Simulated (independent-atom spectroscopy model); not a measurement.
Angle-resolved photoemission from 8.1 nm Sn on Si

Calculated: angle-resolved photoelectron peak ratio of a uniform film on a substrate, with effective attenuation lengths from TPP-2M inelastic mean free paths (nominal band gaps) corrected for elastic scattering by the single-scattering albedo, Dirac-Hartree-Slater cross sections, magic-angle geometry in the dipole approximation. Angles are from the surface normal. Film Sn (6.9 g/cm³) on Si (2.33 g/cm³), photon energy 5414.7 eV, peaks Sn 2p3/2 (film) and Si 1s (substrate).

Attenuation lengths: 2.53 nm for the film peak in the film, 5.51 nm for the substrate peak in the film and 6.42 nm in the substrate.

The ratio is R = R∞·[1 − exp(−d/(L_f cos θ))]/exp(−d/(L_s cos θ)), with L_f and L_s the first two lengths and R∞ = 1.836 the ratio of the bulk signals, which holds the third.

```
emission angle (°)  film/substrate ratio
                 0                  7.65
                10                  7.85
                20                  8.48
                30                  9.77
                40                  12.3
                45                  14.5
                50                  17.9
                55                  23.7
```
